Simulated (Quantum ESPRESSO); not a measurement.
NaBH4, space group I-4m2 (No. 119):

```
NaBH4
1.0
    0.00000     3.07951     2.98894
    2.98894     0.00000     2.98894
    2.98894     3.07951     0.00000
Na B H
1 1 4
Cartesian
  0.00000   0.00000   0.00000
  2.98894   3.07951   2.98894
  2.28526   3.78857   2.28526
  3.69262   3.78857   3.69262
  3.69262   2.37045   2.28526
  2.28526   2.37045   3.69262
```
The cell was made here from a computed Materials Project entry: strained by +2 % along the cube axis and by -1 % across it, atoms relaxed (PBE without dispersion, pw.x of a modified build of Quantum ESPRESSO, symmetry kept). The parent is NaBH4 in F-43m; whether this form has been observed was not checked. Stability against distortions was not tested.

| site | Wyckoff letter | site symmetry |
|---|---|---|
| Na | a | -4m2 |
| B | b | -4m2 |
| H | i | m |

Cores are frozen. Against all-electron runs on small test molecules, this scheme's |Vzz| missed by −3 to +1 % on H. Na had no test against all-electron runs.

Question: Where does symmetry force the field gradient to vanish or to be axial, and what does PBE PAW (JTH datasets; density from pw.x of Quantum ESPRESSO, gradients reconstructed from it by a script) give?

Answer: 
| site | by symmetry | Vzz (a.u.) | η_Q |
|---|---|---|---|
| Na | axial, η = 0 (an axis of order 3 or more) | 0.023 | 0.00 |
| B | axial, η = 0 (an axis of order 3 or more) | under 0.02 | – |
| H | η is free | 0.179 | 0.01 |
